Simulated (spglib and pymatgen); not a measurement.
Mg$_{2}$H$_{6}$Os: cubic, a = 6.6353 Å, b = 6.6353 Å, c = 6.6353 Å, α = 90.00°, β = 90.00°, γ = 90.00°.

Q: Compute d for (031) and (013) and their interplanar angle.

A: d(031) = 2.098 Å, d(013) = 2.098 Å, angle between normals 53.1°; both lie in the zone [100].

Q: Compute d for (001) and (-2 -1 3) and their interplanar angle.

A: d(001) = 6.635 Å, d(-2 -1 3) = 1.773 Å, angle between normals 36.7°; both lie in the zone [1 -2 0].

Q: Compute d for (-1 0 1) and (1 -1 2) and their interplanar angle.

A: d(-1 0 1) = 4.692 Å, d(1 -1 2) = 2.709 Å, angle between normals 73.2°; both lie in the zone [131].

Coordinates from mp-643002 of the Materials Project (computed, not measured). Worked out with spglib and pymatgen to 0.01 Å.
